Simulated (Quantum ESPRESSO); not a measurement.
**How field gradients follow strain in Cs2HfF6 (P-3m1)**

```
CELL_PARAMETERS angstrom
      6.36074     0.00000     0.00000
     -3.18037     5.50856     0.00000
      0.00000     0.00000     4.97032
ATOMIC_POSITIONS crystal
  Cs 0.33333 0.66667 0.69548
  Cs 0.66667 0.33333 0.30452
  Hf 0.00000 0.00000 0.00000
  F  0.84893 0.15107 0.77847
  F  0.15107 0.84893 0.22153
  F  0.84893 0.69786 0.77847
  F  0.15107 0.30214 0.22153
  F  0.30214 0.15107 0.77847
  F  0.69786 0.84893 0.22153
```
The geometry is a computed Materials Project entry, not a measured one. It is Cs2HfF6 in P-3m1; whether this form has been observed was not checked. Stability against distortions was not tested. Forces on the atoms reach 0.17 eV/Å at this level. The run has no spin polarisation.

Isotropic strain: all lattice vectors are scaled together, so the volume changes by about three times as much; fractional positions kept.

Method: field gradients by the PAW reconstruction of the field gradient on a scalar-relativistic PBE ground state (a modified build of Quantum ESPRESSO, JTH datasets), 22.5 Ha, k-mesh 4×4×5 through Γ. Values are those of the named site's first atom. Cores are frozen. Against all-electron runs on small test molecules, this scheme's |Vzz| missed by −6 to +4 % (−29 % in KF) on F. Cs, Hf had no test against all-electron runs. Spin–orbit coupling is left out, a limit on Cs, Hf.

| lattice scale factor | Vzz Cs (a.u.) | Vzz Hf (a.u.) | Vzz F (a.u.) |
|---|---|---|---|
| 0.98 | -0.090 | 1.016 | 0.175 |
| 1 | -0.078 | 0.916 | 0.259 |
| 1.02 | -0.067 | 0.829 | 0.338 |
